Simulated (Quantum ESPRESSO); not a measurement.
# Band energies of NaNO₃

```
CELL_PARAMETERS angstrom
      2.52433     1.45742     5.43652
     -2.52433     1.45742     5.43652
      0.00000    -2.91485     5.43652
ATOMIC_POSITIONS crystal
  N  0.25000 0.25000 0.25000
  N  0.75000 0.75000 0.75000
  O  0.25000 0.00070 0.49930
  O  0.75000 0.99930 0.50070
  O  0.49930 0.25000 0.00070
  O  0.50070 0.75000 0.99930
  O  0.00070 0.49930 0.25000
  O  0.99930 0.50070 0.75000
  Na 0.00000 0.00000 0.00000
  Na 0.50000 0.50000 0.50000
```

LDA (pw.x of Quantum ESPRESSO, ONCV potentials, no spin-orbit coupling); path ΓLB1,BZΓX,QFP1Z,LP; energies in eV from the valence-band maximum.

```csv
k (1/Å),point,band 28,band 29,band 30,band 31,band 32,band 33,band 34,band 35
0.00,Γ,-1.80,-1.18,-1.18,-0.60,-0.32,2.91,3.75,5.47
0.25,,-1.78,-1.27,-1.27,-0.45,-0.25,3.03,3.73,5.85
0.74,L,-1.74,-1.50,-1.50,-0.05,-0.05,3.54,3.54,7.87
1.01,,-1.85,-1.47,-1.47,-0.01,-0.01,3.57,3.57,7.97
1.28,B1,-1.99,-1.44,-1.44,-0.02,-0.02,3.56,3.56,8.14
1.28,B,-1.99,-1.44,-1.44,-0.02,-0.02,3.56,3.56,8.14
1.46,,-1.97,-1.44,-1.44,-0.11,-0.11,3.47,3.47,8.03
1.81,,-1.67,-1.49,-1.49,-0.41,-0.41,3.18,3.18,7.34
1.99,Z,-1.55,-1.55,-1.55,-0.47,-0.47,3.12,3.12,7.20
2.37,,-1.83,-1.23,-1.23,-0.58,-0.34,2.93,3.61,5.75
2.57,Γ,-1.80,-1.18,-1.18,-0.60,-0.32,2.91,3.75,5.47
2.92,,-1.74,-1.39,-1.30,-0.32,-0.17,3.15,3.73,6.19
3.10,,-1.72,-1.53,-1.37,-0.13,-0.07,3.35,3.70,6.87
3.46,X,-1.97,-1.48,-1.40,0.00,0.00,3.55,3.60,7.99
3.46,Q,-1.97,-1.48,-1.40,0.00,0.00,3.55,3.60,7.99
3.81,F,-1.92,-1.58,-1.28,-0.05,-0.05,3.45,3.64,7.53
3.81,P1,-1.82,-1.57,-1.34,-0.08,-0.06,3.46,3.57,7.74
3.96,,-1.77,-1.55,-1.37,-0.17,-0.16,3.40,3.44,7.78
4.27,,-1.62,-1.52,-1.48,-0.43,-0.42,3.17,3.17,7.30
4.43,Z,-1.55,-1.55,-1.55,-0.47,-0.47,3.12,3.12,7.20
4.43,L,-1.74,-1.50,-1.50,-0.05,-0.05,3.54,3.54,7.87
4.56,,-1.66,-1.60,-1.43,-0.05,-0.04,3.52,3.55,7.82
4.82,P,-1.82,-1.57,-1.34,-0.08,-0.06,3.46,3.57,7.74
```

The LDA gap is indirect, 2.91 eV, from X to Γ; the smallest direct gap is 3.23 eV. Another valence extremum on the path lies within 0.02 eV, too close to call.

Geometry of the Materials Project entry, not relaxed at this level.
